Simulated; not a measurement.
SrGa$_{2}$:
Space group P6/mmm (No. 191); a = 4.368 Å, b = 4.368 Å, c = 4.782 Å, α = 90.00°, β = 90.00°, γ = 120.00°

| atom | site | symmetry | x | y | z |
|---|---|---|---|---|---|
| Sr | 1a | 6/mmm | 0.0000 | 0.0000 | 0.0000 |
| Ga | 2d | -6m2 | 0.3333 | 0.6667 | 0.5000 |

Relaxed with PBE.

Tabulate the valence density and the electron localisation function along the shortest Ga–Ga contact (2.52 Å), the unnamed program at the PBE level (PAW).



```tsv
distance from Ga (Å)	density (e/Å³)	ELF
0.25	25.79	0.03
0.38	11.39	0.05
0.50	4.16	0.09
0.63	1.61	0.18
0.76	0.84	0.27
0.88	0.56	0.32
1.01	0.43	0.38
1.13	0.37	0.49
1.26	0.36	0.55
1.39	0.37	0.49
1.51	0.43	0.38
1.64	0.56	0.32
1.77	0.84	0.27
1.89	1.61	0.18
2.02	4.16	0.09
2.14	11.39	0.05
2.27	25.79	0.03
```

The density is the valence pseudo-density with augmentation charge, so density and ELF within about 1 Å of a nucleus are not all-electron values.

The first step of the workflow began from a Materials Project structure, measured or hypothetical; the Crystallography Open Database copy checked does not list it. Its standing as an ambient phase is unchecked. Symmetry was held in the PBE relaxation; of distortions, only those at the zone centre were tested. Axis ratios of metals converge slowly with the k-mesh, so a and c are less sure than the volume.

Potentials: the later of the program's two PAW sets.
